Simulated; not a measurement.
The relaxed structure here is a generated cell of Sn: the first start was made by placing the elements on the sites of a structure type, and the end was not matched to a known phase here, so it may be hypothetical. Known forms of Sn include space group No. 141, 227.

The end point of a relaxation of Sn. Space group Fmmm (No. 69). These are PBEsol (plane waves to 420 eV, PAW, scalar-relativistic) values and carry that method's errors.

```xyz
2
Lattice="0.0000 2.7753 5.8449 1.6638 0.0000 5.8449 1.6638 2.7753 0.0000" Properties=species:S:1:pos:R:3 pbc="T T T"
Sn     1.6638     2.7753     1.5464
Sn     1.6638     2.7753    10.1434
```

```yaml
volume_per_atom: 26.99 Å³
band_gap: no gap (metallic)
Density of states at the Fermi level: about 0.52 states/eV/atom (0.05 eV Fermi–Dirac broadening, 17×17×17 k-mesh)
shortest_distances: Sn–Sn 3.09 Å
k-mesh: 17×17×17
```

Band energies at high-symmetry points (eV from the Fermi level; labels of this space group; no spin-orbit coupling), from −5 eV up to 3.5 eV:

```tsv
point	energies
Γ	-4.90
Y	-4.77 -3.19 -1.83 -1.51 3.08 3.11
T	-3.96 -3.36 2.27 3.37
Z	-0.40 0.19
Σ0	-2.73 -2.40 -2.15 0.25 2.25
U0	-2.73 -2.40 -2.15 0.25 2.25
C0	-4.72 -2.82 -2.75 -0.70 0.23 0.58
A0	-4.72 -2.82 -2.75 -0.70 0.23 0.58
```

No spin polarisation in the result.

The run could not lower the symmetry of its start; a shaken copy of this end point relaxes with PBEsol to P6/mmm (No. 191), 0.04 eV/atom lower.
